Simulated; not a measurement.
Given:

SrCaI$_{4}$:
```cif
data_CaI4Sr
_chemical_formula_sum 'Sr1 Ca1 I4'
_space_group_name_H-M_alt 'P 1'
_space_group_IT_number 1
_cell_length_a 7.06532
_cell_length_b 4.62031
_cell_length_c 8.04232
_cell_angle_alpha 90.000
_cell_angle_beta 90.190
_cell_angle_gamma 90.000
loop_
_space_group_symop_operation_xyz
  'x, y, z'
loop_
_atom_site_label
_atom_site_type_symbol
_atom_site_fract_x
_atom_site_fract_y
_atom_site_fract_z
_atom_site_occupancy
Sr1 Sr 0.00000 0.00000 0.00000 1
Ca1 Ca 0.00000 0.50000 0.50000 1
I1 I 0.24834 0.00000 0.34504 1
I2 I 0.75166 0.00000 0.65496 1
I3 I 0.25636 0.50000 0.82110 1
I4 I 0.74364 0.50000 0.17890 1
```

This is the r²SCAN+D4-relaxed structure.

Problem. All from r²SCAN+D4 in a plane-wave PAW code, unless another level is named. Predict the Bader charges.

Solution. Sr +1.54, Ca +1.53, I -0.77 e.

Space group P2/m. The workflow started from a Materials Project entry (that database holds measured and hypothetical structures alike); the Crystallography Open Database copy checked does not list it. With Sr and Ca taken as one species the cell has the higher symmetry P-3m1, so it may be an ordered model of a mixed-site phase. Whether it is the stable phase at ambient conditions was not checked. The cell was relaxed with r²SCAN+D4 under the symmetry of its start; its stability against distortions is not shown here. Scalar-relativistic: spin–orbit coupling is off unless named, which matters more the heavier the elements.

Potentials: the later of the program's two PAW sets.
